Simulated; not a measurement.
ZrN:
Space group P6₃/mmc (No. 194); a = b = 3.1635 Å, c = 5.4391 Å, α = β = 90.00°, γ = 120.00°

```json
[
 {"atom": "Zr", "site": "2c", "symmetry": "-6m2", "x": "0.3333", "y": "0.6667", "z": "0.2500"},
 {"atom": "N", "site": "2a", "symmetry": "-3m.", "x": "0.0000", "y": "0.0000", "z": "0.0000"}
]
```

This is the PBEsol-relaxed structure.

### Question
All from PBEsol (plane waves, PAW), unless another level is named. Give the electronic character.

### Answer
metallic (no gap).

### Question
Predict the formation energy from the elements (no fitted shifts).

### Answer
-1.88 eV/atom.

### Question
Next, the gap with spin–orbit coupling?

### Answer
none (metallic).

Space group P6_3/mmc (NiAs type). The workflow started from a Materials Project entry (that database holds measured and hypothetical structures alike); the Crystallography Open Database copy checked does not list it. It is not the phase usual at ambient conditions (space group No. 225). The cell was relaxed with PBEsol under the symmetry of its start; of distortions, only those at the zone centre were tested. The run is not spin-polarised. The references are the lowest solids computed at this level, not always the standard phases (solids in place of the gases). Spin–orbit coupling is left out wherever it is not named.

Potentials: the later of the program's two PAW sets.
